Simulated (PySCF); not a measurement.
Data sheet of CdS (SMILES [S]=[Cd])

**Molecular properties.** Dipole moment: 6.14 D (CAM-B3LYP/def2-TZVPD, PySCF) [1]. Dipole moment: 7.77 D (HF/def2-TZVPD, PySCF) [1]. Dipole moment: 6.24 D (M06-2X/def2-TZVPD, PySCF) [2]. Dipole moment: 5.54 D (PBE/def2-TZVPD, PySCF) [1]. Dipole moment: 6.46 D (ωB97X/def2-TZVPD, PySCF) [2]. Highest occupied level: -7.59 eV (CAM-B3LYP/def2-TZVPD, PySCF) [1]. Highest occupied level: -8.55 eV (HF/def2-TZVPD, PySCF) [1]. Highest occupied level: -7.38 eV (M06-2X/def2-TZVPD, PySCF) [2]. Highest occupied level: -5.27 eV (PBE/def2-TZVPD, PySCF) [1]. Highest occupied level: -8.57 eV (ωB97X/def2-TZVPD, PySCF) [2]. Mean static polarisability: 68.0 bohr³ (CAM-B3LYP/def2-TZVPD, PySCF) [1]. Mean static polarisability: 75.9 bohr³ (HF/def2-TZVPD, PySCF) [1]. Mean static polarisability: 66.8 bohr³ (M06-2X/def2-TZVPD, PySCF) [2]. Mean static polarisability: 67.0 bohr³ (PBE/def2-TZVPD, PySCF) [1]. Mean static polarisability: 68.4 bohr³ (ωB97X/def2-TZVPD, PySCF) [2]. Orbital gap: 4.24 eV (CAM-B3LYP/def2-TZVPD, PySCF) [1]. Orbital gap: 7.03 eV (HF/def2-TZVPD, PySCF) [1]. Orbital gap: 3.85 eV (M06-2X/def2-TZVPD, PySCF) [2]. Orbital gap: 0.32 eV (PBE/def2-TZVPD, PySCF) [1]. Orbital gap: 6.18 eV (ωB97X/def2-TZVPD, PySCF) [2].

[1] gas phase, geometry B3LYP-D3(BJ)/def2-TZVPD. [2] gas phase, geometry r2SCAN-D4/def2-TZVPD.

Levels differ between rows, so values are not all on one footing.
